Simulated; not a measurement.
Polymorphs of B, each relaxed with PBE (plane waves, PAW):

A: Cmce, a = 2.9383 Å, b = 5.3246 Å, c = 3.2627 Å, α = β = γ = 90.00°

B: bcc (W type) (Im-3m), a = 2.3063 Å, b = 2.3063 Å, c = 2.3063 Å, α = 90.00°, β = 90.00°, γ = 90.00°

C: I4_132, a = 4.6525 Å, b = 4.6525 Å, c = 4.6525 Å, α = 90.00°, β = 90.00°, γ = 90.00°

D: diamond (Fd-3m), a = 4.0509 Å, b = 4.0509 Å, c = 4.0509 Å, α = 90.00°, β = 90.00°, γ = 90.00°

E: α-B12 (R-3m), a = 4.8984 Å, b = 4.8984 Å, c = 12.5457 Å, α = 90.00°, β = 90.00°, γ = 120.00°

**Question.** Put the candidates in order of energy per atom at 0 K, lowest first, for PBE.

**Answer.** E (+0 meV/atom), A (+273 meV/atom), C (+667 meV/atom), D (+948 meV/atom), B (+1715 meV/atom)

**Question.** Give each one's gap.

**Answer.** A no gap; B no gap; C 1.48 eV; D no gap; E 1.44 eV.

Constructed cells (a structure type filled with these elements, in neither database checked): B. Typed or built starts, not in the databases checked: A; C; D. Not the usual ambient phase: A; B; C; D. All cells were relaxed under the symmetry of their starts (and spin orders); stability against distortions was not tested throughout.

Energies hold the estimated change up to a 700 eV cutoff; steps of a few meV lie near the error of the meshes.

Potentials: the earlier of the program's two PAW sets.
